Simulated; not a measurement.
Mg2BeN2:
```xyz
5
Lattice="-1.5559 1.5559 5.4907 1.5559 -1.5559 5.4907 1.5559 1.5559 -5.4907" Properties=species:S:1:pos:R:3 pbc="T T T"
Mg     0.0000     0.0000     7.2928
Mg     0.0000     0.0000     3.6886
Be     0.0000     0.0000     0.0000
N      0.0000     0.0000     9.4498
N      0.0000     0.0000     1.5316
```

Tensor components refer to the Cartesian frame of this cell.

Give the high-frequency dielectric tensor and the Born effective charge tensors of the independent atoms from DFPT, the unnamed program at the PBEsol level (PAW).


ε∞:
```
5.59  0.00  0.00
0.00  5.59  0.00
0.00  0.00  5.90
```
Z* of atom 1 (Mg), rows: field, columns: displacement, in e:
```
2.10  0.00  0.00
0.00  2.10  0.00
0.00  0.00  1.87
```
Z* of atom 3 (Be), rows: field, columns: displacement, in e:
```
0.54  0.00  0.00
0.00  0.54  0.00
0.00  0.00  1.97
```
Z* of atom 4 (N), rows: field, columns: displacement, in e:
```
-2.37   0.00   0.00
 0.00  -2.37   0.00
 0.00   0.00  -2.85
```

Space group I4/mmm. The start of the workflow was typed in or built on a structure type; neither database checked (COD, Materials Project) lists it. Whether it is the stable phase at ambient conditions was not checked. The cell was relaxed with PBEsol under the symmetry of its start; whether a distortion lowers the energy is not shown.

Potentials: the earlier of the program's two PAW sets. The files were generated under PBE; for other functionals the program regenerates the frozen cores, and for LDA and PBEsol the local potential too.
